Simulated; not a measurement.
An input:

Input:
```yaml
crystal:
  lattice:
    - [6.10978, 0.0, 0.0]
    - [0.0, 7.21546, 0.0]
    - [0.0, 0.0, 5.81852]
  atoms:
    - { symbol: Ca, position: [0.083, 0.625, 0.0] }
    - { symbol: Ca, position: [0.917, 0.375, 0.5] }
    - { symbol: Ca, position: [0.583, 0.875, 0.0] }
    - { symbol: Ca, position: [0.417, 0.125, 0.5] }
    - { symbol: Zr, position: [0.078, 0.125, 0.0] }
    - { symbol: Zr, position: [0.922, 0.875, 0.5] }
    - { symbol: Zr, position: [0.578, 0.375, 0.0] }
    - { symbol: Zr, position: [0.422, 0.625, 0.5] }
    - { symbol: N, position: [0.068, 0.112, 0.365] }
    - { symbol: N, position: [0.932, 0.888, 0.865] }
    - { symbol: N, position: [0.568, 0.388, 0.365] }
    - { symbol: N, position: [0.432, 0.612, 0.865] }
    - { symbol: N, position: [0.095, 0.64, 0.395] }
    - { symbol: N, position: [0.905, 0.36, 0.895] }
    - { symbol: N, position: [0.595, 0.86, 0.395] }
    - { symbol: N, position: [0.405, 0.14, 0.895] }
kpoints:
  mp_grid: { grid: [4, 4, 4] }
basis: { xc_grid: 2 }
hamiltonian:
  xc: pbe
  pseudopotentials: { kind: paw }
scf:
  occupations: { method: gaussian, width: 0.05 }
relax:
  f_tol: 0.02
  max_steps: 150
  cell: {}
output: { eigenvalues: true }
```

How many symmetry operations and irreducible k-points will the run report?

4 operations, 27 of 64 k-points.

With a cutoff of 420 eV, how many plane waves at Γ?

4995.

It took very roughly 14 core-minutes on shared server cores.

Space group Pna2_1. The start of the workflow was typed in or built on a structure type; neither database checked (COD, Materials Project) lists it. Whether it is the stable phase at ambient conditions was not checked. Symmetry was held in the PBE relaxation; whether a distortion lowers the energy is not shown. No spin polarisation was allowed.

Potentials: the later of the program's two PAW sets.

The program is a plane-wave DFT code.
